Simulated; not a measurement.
SrTiO$_{3}$ in space group I4/mcm (No. 140; Sr on 4b, Ti on 4c, O on 8h, O on 4a) at seven volumes, r²SCAN in a plane-wave PAW code, shape and atoms relaxed at each. One row is withheld.

```tsv
V (Å³/atom)	P (GPa)	gap on the k-mesh (eV)
10.844	21.42	2.62
11.201	13.13	2.51
11.558	?	?
11.916	0.00	2.31
12.273	-5.18	2.22
12.631	-9.57	2.13
12.988	-13.39	2.06
```

Task: Fit the shown pressures and predict the withheld one.

Result: P = (3/2)B₀(x^(7/2) − x^(5/2))[1 + (3/4)(B′ − 4)(x − 1)] with x = (V₀/V)^(2/3). Least squares on the six rows gives V₀ = 11.916 Å³/atom, B₀ = 186 GPa, B′ = 4.22. At V = 11.558, x = 1.0205 and P = 6.05 GPa. The run itself gave 6.05 GPa.

Task: Do the same for the gap.

Result: A parabola in y = ln(V/V₀) gives E_g = 2.31 + (-3.1)y + (2)y² eV; at y = -0.0305 that is 2.41 eV. The run gave 2.41 eV.

The workflow started from a Materials Project entry (that database holds measured and hypothetical structures alike); the Crystallography Open Database files this formula in space group No. 140, but the cells were not matched. It is not the phase usual at ambient conditions (space group No. 221). Symmetry was held in the r²SCAN relaxation; whether a distortion lowers the energy is not shown. The run is not spin-polarised. Spin–orbit coupling is left out wherever it is not named.

Potentials: the later of the program's two PAW sets.
